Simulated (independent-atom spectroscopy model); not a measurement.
X-ray reflectivity of Ru / GaAs

Model calculation of the specular X-ray reflectivity by Parratt recursion with Névot-Croce roughness and Henke factors; no beam divergence or background; θ is the grazing angle of incidence, not 2θ. Photon energy 8047.8 eV; layers from the top.

```
layer  density (g/cm³)  thickness (nm)  roughness of its top (nm)
   Ru             11.4            2.67                       0.13
 GaAs             5.32       substrate                       0.59
```

```tsv
θ (°)	log₁₀ R
0.1	-0.02
0.15	-0.03
0.2	-0.04
0.25	-0.05
0.3	-0.10
0.35	-0.50
0.4	-0.71
0.45	-0.87
0.5	-1.02
0.55	-1.15
0.6	-1.27
0.65	-1.39
0.7	-1.50
0.75	-1.61
0.8	-1.72
0.85	-1.84
0.9	-1.95
0.95	-2.06
1	-2.18
1.05	-2.29
1.1	-2.41
1.15	-2.53
1.2	-2.66
1.25	-2.78
1.3	-2.91
1.35	-3.03
1.4	-3.16
1.45	-3.28
1.5	-3.39
1.55	-3.49
1.6	-3.58
1.65	-3.65
1.7	-3.70
1.75	-3.74
1.8	-3.77
1.85	-3.80
1.9	-3.82
1.95	-3.84
2	-3.85
2.05	-3.87
```

The reflectivity stays below one half from 0.35° on. Away from its ends the grid shows no minima deeper than 0.02 in log₁₀ R, and log₁₀ R is -3.9 at 2.05°.
